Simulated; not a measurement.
An input:

Input:
```yaml
crystal:
  lattice:
    - [12.374883526, 0.0, 0.0]
    - [0.0, 15.3625433267, 0.0]
    - [0.0, 0.0, 3.5366813876]
  atoms:
    - { symbol: Zr, position: [0.6558752988, 0.4750569297, 0.5] }
    - { symbol: Zr, position: [0.3441247012, 0.5249430703, 0.5] }
    - { symbol: Zr, position: [0.1558752988, 0.0249430703, 0.0] }
    - { symbol: Zr, position: [0.8441247012, 0.9750569297, 0.0] }
    - { symbol: Zr, position: [0.5746785766, 0.2511199421, 0.5] }
    - { symbol: Zr, position: [0.4253214234, 0.7488800579, 0.5] }
    - { symbol: Zr, position: [0.0746785766, 0.2488800579, 0.0] }
    - { symbol: Zr, position: [0.9253214234, 0.7511199421, 0.0] }
    - { symbol: Zr, position: [0.0860249852, 0.4184133082, 0.5] }
    - { symbol: Zr, position: [0.9139750148, 0.5815866918, 0.5] }
    - { symbol: Zr, position: [0.5860249852, 0.0815866918, 0.0] }
    - { symbol: Zr, position: [0.4139750148, 0.9184133082, 0.0] }
    - { symbol: Zr, position: [0.9662345263, 0.1097450506, 0.5] }
    - { symbol: Zr, position: [0.0337654737, 0.8902549494, 0.5] }
    - { symbol: Zr, position: [0.4662345263, 0.3902549494, 0.0] }
    - { symbol: Zr, position: [0.5337654737, 0.6097450506, 0.0] }
    - { symbol: Zr, position: [0.2974451509, 0.2956413869, 0.5] }
    - { symbol: Zr, position: [0.7025548491, 0.7043586131, 0.5] }
    - { symbol: Zr, position: [0.7974451509, 0.2043586131, 0.0] }
    - { symbol: Zr, position: [0.2025548491, 0.7956413869, 0.0] }
    - { symbol: Zr, position: [0.3740589712, 0.0809913167, 0.5] }
    - { symbol: Zr, position: [0.6259410288, 0.9190086833, 0.5] }
    - { symbol: Zr, position: [0.8740589712, 0.4190086833, 0.0] }
    - { symbol: Zr, position: [0.1259410288, 0.5809913167, 0.0] }
    - { symbol: S, position: [0.9222557085, 0.2907235369, 0.5] }
    - { symbol: S, position: [0.0777442915, 0.7092764631, 0.5] }
    - { symbol: S, position: [0.4222557085, 0.2092764631, 0.0] }
    - { symbol: S, position: [0.5777442915, 0.7907235369, 0.0] }
    - { symbol: S, position: [0.7468481469, 0.0789669935, 0.5] }
    - { symbol: S, position: [0.2531518531, 0.9210330065, 0.5] }
    - { symbol: S, position: [0.2468481469, 0.4210330065, 0.0] }
    - { symbol: S, position: [0.7531518531, 0.5789669935, 0.0] }
    - { symbol: S, position: [0.1803308066, 0.1516607129, 0.5] }
    - { symbol: S, position: [0.8196691934, 0.8483392871, 0.5] }
    - { symbol: S, position: [0.6803308066, 0.3483392871, 0.0] }
    - { symbol: S, position: [0.3196691934, 0.6516607129, 0.0] }
kpoints:
  mp_grid: { grid: [4, 3, 12] }
hamiltonian:
  xc: r2scan
  pseudopotentials: { kind: paw }
scf:
  occupations: { method: gaussian, width: 0.05 }
relax:
  f_tol: 0.01
  max_steps: 60
  cell: { stress_tol: 0.015 }
output: { eigenvalues: true }
```

Problem. How many symmetry operations and irreducible k-points will the run report?

Solution. 8 operations, 42 of 144 k-points.

Problem. With a cutoff of 500 eV, how many plane waves at Γ?

Solution. 17131.

It took around 80 core-minutes (rough) on shared server cores.

Space group Pnnm. The workflow started from a Materials Project entry (that database holds measured and hypothetical structures alike); the Crystallography Open Database copy checked does not list it. Whether it is the stable phase at ambient conditions was not checked. The r²SCAN relaxation kept the symmetry of its start; its stability against distortions is not shown here. The run is not spin-polarised.

Potentials: the later of the program's two PAW sets.

The program is a plane-wave DFT code.
